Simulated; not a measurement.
A run. Input:

Input:
```yaml
crystal:
  lattice:
    - [2.2669568739, 1.3088281614, 4.1246695459]
    - [-2.2669568739, 1.3088281614, 4.1246695459]
    - [0.0, -2.6176563228, 4.1246695459]
  atoms:
    - { symbol: Bi, position: [0.2316015552, 0.2316015552, 0.2316015552] }
    - { symbol: Bi, position: [0.7683984448, 0.7683984448, 0.7683984448] }
kpoints:
  mp_grid: { grid: [11, 11, 11] }
  band_path:
    path:
      - [[0.0, 0.0, 0.0], [0.5, 0.5, 0.5], [0.7662065738, 0.2337934262, 0.5]]  # Γ-T-H_2
      - [[0.5, -0.2337934262, 0.2337934262], [0.5, 0.0, 0.0], [0.0, 0.0, 0.0], [0.3668967131, -0.3668967131, 0.0]]  # H_0-L-Γ-S_0
      - [[0.6331032869, 0.0, 0.3668967131], [0.5, 0.0, 0.5], [0.0, 0.0, 0.0]]  # S_2-F-Γ
    npoints: 16
hamiltonian:
  xc: r2scan
  pseudopotentials: { kind: paw }
scf:
  n_extra_bands: 8
  convergence: { dr2_threshold: 0.0000000001 }
  occupations: { method: gaussian, width: 0.1 }
checkpoint: { write: metal.run }
output:
  forces: true
  stress: true
  eigenvalues: true
  cutoff_correction: 700 eV
  dos:
    e_range: [-15.0, 12.0]
    de: 0.05
    nscf_kmesh: { grid: [17, 17, 17] }
    projected: { site_lists: { cell: [Bi] } }
```

Output (shortened):

```
Pseudopotential: Bi, paw, valence charge 15
Functional definition: r2SCAN
Crystal: 2 atoms, lattice volume = 73.429 Å³
Basis set: ecut = 500 eV, 1857 PW (Γ), exchange–correlation on 144×144×144 points (64 copies of the dense FFT grid, shifted against one another)
Bands: 23, of which v1, the nominal top of the filled ones, is band 15 counted from 1 (14 counted from 0)
Symmetry: 12 space group operations
Space group: R-3m (ITA 166), of the structure as read, at distance tolerance 4.2e-5 Å
k-points: 146 of 1331
SCF iter   1: F=—  HF=-24822.107283 eV  |F-HF|=—  |Δ(HF+E_count)|=         —  Δρ=3.45e-3  dr2=5.97e-3  dr2_τ=1.93e-3  ethr=1.77e-3  ⟨swp⟩=7.6  Hψ=17720  notcnv=0  defer=78
preconditioner: auto → Kerker (q_TF=auto, 2.350 Å⁻¹)
SCF iter   2: F=—  HF=-24822.114480 eV  |F-HF|=—  |Δ(HF+E_count)|=   7.20e-3  Δρ=2.11e-3  dr2=2.21e-3  dr2_τ=8.54e-5  ethr=1.99e-5  ⟨swp⟩=2.9  Hψ=7275  notcnv=0  defer=140
SCF iter   3: F=—  HF=-24822.115803 eV  |F-HF|=—  |Δ(HF+E_count)|=   1.32e-3  Δρ=4.34e-4  dr2=1.58e-4  dr2_τ=4.03e-6  ethr=7.38e-6  ⟨swp⟩=2.0  Hψ=4609  notcnv=0  defer=140
SCF iter   4: F=—  HF=-24822.115894 eV  |F-HF|=—  |Δ(HF+E_count)|=   9.07e-5  Δρ=1.38e-4  dr2=2.54e-5  dr2_τ=3.82e-7  ethr=5.27e-7  ⟨swp⟩=2.0  Hψ=3625  notcnv=0  defer=140
SCF iter   5: F=—  HF=-24822.115903 eV  |F-HF|=—  |Δ(HF+E_count)|=   9.15e-6  Δρ=3.45e-5  dr2=2.38e-6  dr2_τ=2.11e-8  ethr=8.48e-8  ⟨swp⟩=2.0  Hψ=3625  notcnv=0  defer=140
SCF iter   6: F=—  HF=-24822.115886 eV  |F-HF|=—  |Δ(HF+E_count)|=   1.75e-5  Δρ=1.23e-5  dr2=1.38e-7  dr2_τ=5.97e-9  ethr=7.92e-9  ⟨swp⟩=2.0  Hψ=3625  notcnv=0  defer=140
SCF iter   7: F=—  HF=-24822.115886 eV  |F-HF|=—  |Δ(HF+E_count)|=   5.61e-8  Δρ=3.80e-6  dr2=2.03e-8  dr2_τ=1.19e-10  ethr=4.61e-10  ⟨swp⟩=2.0  Hψ=3626  notcnv=0  defer=140
SCF iter   8: F=—  HF=-24822.115886 eV  |F-HF|=—  |Δ(HF+E_count)|=   5.10e-9  Δρ=1.32e-6  dr2=2.97e-9  dr2_τ=1.77e-11  ethr=6.76e-11  ⟨swp⟩=2.0  Hψ=4597  notcnv=0  defer=140
SCF iter  10: F=-24822.115886 eV  HF=-24822.115886 eV  |F-HF|=2.18e-11  |Δ(HF+E_count)|=  5.46e-11  Δρ=1.54e-7  dr2=1.99e-11  dr2_τ=2.69e-13  ethr=1.00e-12  ⟨swp⟩=10.7  Hψ=17447  notcnv=0
SCF 1 converged in 10 iterations: F = -24822.115886 eV  dr2 = 1.99e-11
NSCF: frozen V_eff on 115 k-points
NSCF: frozen V_eff on 489 k-points
SCF converged after 10 iterations
Free energy (F): -24822.115886 eV
Harris-Foulkes:  -24822.115886 eV  (|F-HF|=2.18e-11)
Internal energy: -24822.114993 eV  (E = F + TS)
E sigma→0 (E₀):  -24822.115439 eV
Entropy (-TS):   -0.000893 eV (-0.447 meV/atom)
Estimated correction to a cutoff of 700 eV: -0.001695 eV
Fermi energy:    9.099204 eV
--- Per-component energies (eV) ---
  E_band       = -254.979907
  E_kinetic    = 602.189213
  E_local      = -3193.141695  (includes V_loc(G=0)·N_el)
  E_nonlocal   = 1121.556153
  E_hartree    = 1048.230311
  E_xc         = -280.549867
  E_vxc        = -311.507320  (∫ρ·V_xc dr)
  E_paw        = -21377.910184  (= ΣΔE_a)
  E_vpaw       = -592.251160  (= ΣTr[D̂ρ^β])
  E_aug_tail   = -0.000547  (compensation charges beyond the density's cutoff)
  E_vtau       = 21.714815  (kinetic-family band-sum trace: ∫τ·v_τ [+ j·A + Jᵃ·Aᵃ] dr)
  E_ewald      = -2744.239470
  E_core_change = 1.751094  (= ΣΔE_core)
  E_smearing   = -0.000893  (= −TS)
  E_closure    = 0.000000  (closes the sum)
  Σ components = -24822.115886   (vs F -24822.115886, Δ=0.00e0)
  [band-id]    e_kinetic+e_local+e_nonlocal+2·e_hartree+e_vxc+e_vpaw+e_augmentation_tail+e_vtau = -254.979920   (vs E_band -254.979907, Δ=-1.23e-5)
--- Forces (eV/Å), atoms counted from 1 ---
  atom   1  Bi     0.00000000     0.00000000    -0.00000287
  atom   2  Bi     0.00000000     0.00000000     0.00000287
  max |Σ_I F_I| component: 0.00e0 eV/Å
--- Stress (GPa, compression-positive) ---
        0.000087       0.000000       0.000000
        0.000000       0.000087       0.000000
        0.000000       0.000000       0.001139
  P = ⅓ Tr σ = 0.0004 GPa (0.004 kbar)
--- Band table (eV; the first three rows and the last of 146) ---
  k-point 0: bands = ["-14.6504", "-14.6504", "-14.4980", "-14.4980", "-14.4756", "-14.3069", "-14.2979", "-14.2979", "-14.1759", "-14.1759", "-4.4241", "1.2772", "7.3106", "7.8389", "7.8389", "11.3852", "11.9669", "11.9669", "15.1781", "15.4410", "15.4410", …
  k-point 1: bands = ["-14.6454", "-14.6428", "-14.4957", "-14.4932", "-14.4719", "-14.3106", "-14.3017", "-14.2999", "-14.1843", "-14.1811", "-4.3442", "1.1032", "7.3627", "7.7846", "7.8135", "11.3447", "11.6183", "11.8198", "14.8017", "15.0146", "15.4945", …
  k-point 2: bands = ["-14.6313", "-14.6208", "-14.4902", "-14.4794", "-14.4602", "-14.3233", "-14.3131", "-14.3044", "-14.2082", "-14.1958", "-4.1070", "0.6236", "7.4097", "7.7513", "7.7751", "10.7537", "11.2634", "11.4441", "14.5107", "15.0486", "15.8296", …
  k-point 145: bands = ["-14.5825", "-14.5808", "-14.4730", "-14.4701", "-14.4468", "-14.3322", "-14.3194", "-14.3177", "-14.2551", "-14.2516", "-3.3437", "-0.9749", "7.0458", "8.0975", "8.8374", "9.7015", "10.3647", "11.3921", "15.9314", "17.4822", …
```

Cost: about 120 core-seconds (a rough figure) on shared cores.

Symmetry was held in the r²SCAN relaxation; of distortions, only those at the zone centre were tested. Scalar-relativistic: spin–orbit coupling is off unless named, which matters more the heavier the elements.

Potentials: the later of the program's two PAW sets.

The program is a plane-wave DFT code.
